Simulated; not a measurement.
CoSi2 (fluorite or antifluorite type), relaxed with r²SCAN (plane waves, PAW): a = 5.3150 Å, b = 5.3150 Å, c = 5.3150 Å, α = 90.00°, β = 90.00°, γ = 90.00°.

```
Item                  Value
--------------------  -----
ΔH_f (eV/atom)        -0.40
B₀ by P(V) fit (GPa)    196
```

Question: The same phase is relaxed and computed with PBE in the same code. What are the cell and these values now?

Answer: a = 5.360 Å, b = 5.360 Å, c = 5.360 Å, α = 90.00°, β = 90.00°, γ = 90.00°.

ΔH_f (eV/atom): -0.47
B₀ by P(V) fit (GPa): 178

Began spin-polarised and lost the moments: CoSi2, fluorite or antifluorite type with r²SCAN; CoSi2, fluorite or antifluorite type with PBE. All cells were relaxed under the symmetry of their starts (and spin orders); stability against distortions was not tested throughout.

Potentials: the later of the program's two PAW sets.

The program is a plane-wave DFT code.

Formation energies count from the lowest solids of the elements computed at the same level, not from gases.
